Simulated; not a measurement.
Se:
```cif
data_Se2
_chemical_formula_sum 'Se2'
_space_group_name_H-M_alt 'P 1'
_space_group_IT_number 1
_cell_length_a 4.39906
_cell_length_b 4.39906
_cell_length_c 4.39906
_cell_angle_alpha 60.000
_cell_angle_beta 60.000
_cell_angle_gamma 60.000
loop_
_space_group_symop_operation_xyz
  'x, y, z'
loop_
_atom_site_label
_atom_site_type_symbol
_atom_site_fract_x
_atom_site_fract_y
_atom_site_fract_z
_atom_site_occupancy
Se1 Se 0.00000 0.00000 0.00000 1
Se2 Se 0.25000 0.25000 0.25000 1
```

Relaxed with PBEsol.

Problem. Which orbitals make up the states near the Fermi level in DFT-PBEsol with PAW potentials?

Solution. Within 0.5 eV of the Fermi level: Se 4p 94 %. Projections are on Löwdin-orthogonalised atomic valence shells; empty p or d shells of many metals are not among them.

Problem. Tabulate the density of states.

Solution. States/eV per cell of 2 atoms, in 0.25 eV bins, energy from the Fermi level.

| E (eV) | total | Se 4p | Se 4s |
|---|---|---|---|
| -7.85 | 0.00 | 0.00 | 0.00 |
| -7.60 | 0.00 | 0.00 | 0.00 |
| -7.35 | 0.00 | 0.00 | 0.00 |
| -7.10 | 0.00 | 0.00 | 0.00 |
| -6.85 | 0.00 | 0.00 | 0.00 |
| -6.60 | 0.00 | 0.00 | 0.00 |
| -6.35 | 0.00 | 0.00 | 0.00 |
| -6.10 | 0.00 | 0.00 | 0.00 |
| -5.85 | 0.00 | 0.00 | 0.00 |
| -5.60 | 1.37 | 1.36 | 0.00 |
| -5.35 | 2.50 | 2.47 | 0.02 |
| -5.10 | 2.84 | 2.81 | 0.02 |
| -4.85 | 2.83 | 2.80 | 0.02 |
| -4.60 | 2.57 | 2.54 | 0.01 |
| -4.35 | 2.17 | 2.16 | 0.01 |
| -4.10 | 1.12 | 1.11 | 0.01 |
| -3.85 | 0.68 | 0.66 | 0.01 |
| -3.60 | 0.60 | 0.57 | 0.03 |
| -3.35 | 0.82 | 0.76 | 0.06 |
| -3.10 | 0.91 | 0.82 | 0.08 |
| -2.85 | 1.00 | 0.89 | 0.10 |
| -2.60 | 1.09 | 0.97 | 0.11 |
| -2.35 | 1.21 | 1.07 | 0.13 |
| -2.10 | 1.45 | 1.27 | 0.16 |
| -1.85 | 0.84 | 0.73 | 0.09 |
| -1.60 | 0.66 | 0.58 | 0.06 |
| -1.35 | 0.65 | 0.58 | 0.05 |
| -1.10 | 0.85 | 0.77 | 0.06 |
| -0.85 | 1.20 | 1.10 | 0.08 |
| -0.60 | 1.45 | 1.33 | 0.08 |
| -0.35 | 1.65 | 1.53 | 0.08 |
| -0.10 | 1.85 | 1.73 | 0.07 |
| 0.15 | 1.51 | 1.43 | 0.02 |
| 0.40 | 1.25 | 1.20 | 0.01 |
| 0.65 | 1.37 | 1.31 | 0.01 |
| 0.90 | 1.56 | 1.49 | 0.01 |
| 1.15 | 1.97 | 1.86 | 0.02 |
| 1.40 | 3.42 | 3.14 | 0.04 |
| 1.65 | 3.14 | 2.89 | 0.05 |
| 1.90 | 1.04 | 0.99 | 0.01 |
| 2.15 | 0.44 | 0.43 | 0.00 |
| 2.40 | 0.01 | 0.01 | 0.00 |
| 2.65 | 0.00 | 0.00 | 0.00 |
| 2.90 | 0.00 | 0.00 | 0.00 |
| 3.15 | 0.00 | 0.00 | 0.00 |
| 3.40 | 0.00 | 0.00 | 0.00 |
| 3.65 | 0.00 | 0.00 | 0.00 |
| 3.90 | 0.00 | 0.00 | 0.00 |
| 4.15 | 0.00 | 0.00 | 0.00 |
| 4.40 | 0.03 | 0.00 | 0.00 |
| 4.65 | 0.06 | 0.00 | 0.00 |

Space group Fd-3m (diamond). The start of the workflow was typed in or built on a structure type; neither database checked (COD, Materials Project) lists it. It is not the phase usual at ambient conditions (space group No. 152). Symmetry was held in the PBEsol relaxation. At this level the phase is dynamically unstable (imaginary phonons). The volume moved by 22 % from the start of the relaxation. Spin–orbit coupling is left out wherever it is not named.

Potentials: the earlier of the program's two PAW sets. The files were generated under PBE; for other functionals the program regenerates the frozen cores, and for LDA and PBEsol the local potential too.
